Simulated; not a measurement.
Cs₂NaFeF₆ in space group Fm-3m (No. 225; Cs on 8c, Na on 4b, Fe on 4a, F on 24e) at seven volumes, r²SCAN in a plane-wave PAW code, atoms relaxed in a fixed cubic cell at each. One row is withheld.

```csv
V (Å³/atom),P (GPa),gap on the k-mesh (eV)
15.065,?,?
15.562,3.16,2.82
16.058,1.42,2.84
16.555,0.00,2.86
17.052,-1.15,2.87
17.548,-2.08,2.88
18.045,-2.87,2.90
```

Question: Fit the shown pressures and predict the withheld one.

Answer: P = (3/2)B₀(x^(7/2) − x^(5/2))[1 + (3/4)(B′ − 4)(x − 1)] with x = (V₀/V)^(2/3). Least squares on the six rows gives V₀ = 16.557 Å³/atom, B₀ = 42.6 GPa, B′ = 5.75. At V = 15.065, x = 1.0650 and P = 5.27 GPa. The run itself gave 5.24 GPa.

Question: Do the same for the gap.

Answer: A parabola in y = ln(V/V₀) gives E_g = 2.86 + (0.5)y + (-1)y² eV; at y = -0.0944 that is 2.80 eV. The run gave 2.79 eV.

The first step of the workflow began from a Materials Project structure, measured or hypothetical; the Crystallography Open Database copy checked does not list it. COD files the formula under space group No. 166, so this cell is another polymorph or a model. Its standing as an ambient phase is unchecked. Symmetry was held in the r²SCAN relaxation; whether a distortion lowers the energy is not shown. Magnetic state: ferromagnetic, chosen from 3 collinear starts compared on coarse meshes (ties went to the first, and starts can fall back to one state), not a proven ground state. Other orbital occupations within this spin state were not tried. No Hubbard U is applied. Spin–orbit coupling is left out wherever it is not named.

Potentials: the later of the program's two PAW sets.
